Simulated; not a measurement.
CaS (rock salt, Fm-3m) at seven volumes, the unnamed program at the r²SCAN level (PAW), scaled uniformly. One row is withheld.

| V (Å³/atom) | P (GPa) | gap on the k-mesh (eV) |
|---|---|---|
| 21.019 | 7.03 | 2.55 |
| 21.712 | 4.31 | 2.65 |
| 22.405 | ? | ? |
| 23.098 | 0.00 | 2.80 |
| 23.791 | -1.71 | 2.87 |
| 24.484 | -3.17 | 2.92 |
| 25.177 | -4.43 | 2.97 |

**Question.** Fit the shown pressures and predict the withheld one.

**Answer.** P = (3/2)B₀(x^(7/2) − x^(5/2))[1 + (3/4)(B′ − 4)(x − 1)] with x = (V₀/V)^(2/3). Least squares on the six rows gives V₀ = 23.097 Å³/atom, B₀ = 61.4 GPa, B′ = 4.13. At V = 22.405, x = 1.0205 and P = 1.99 GPa. The run itself gave 1.99 GPa.

**Question.** Do the same for the gap.

**Answer.** A parabola in y = ln(V/V₀) gives E_g = 2.80 + (2.3)y + (-4)y² eV; at y = -0.0304 that is 2.73 eV. The run gave 2.73 eV.

The cell was relaxed with r²SCAN under the symmetry of its start; phonons on a q-mesh show no instability.

Potentials: the later of the program's two PAW sets.
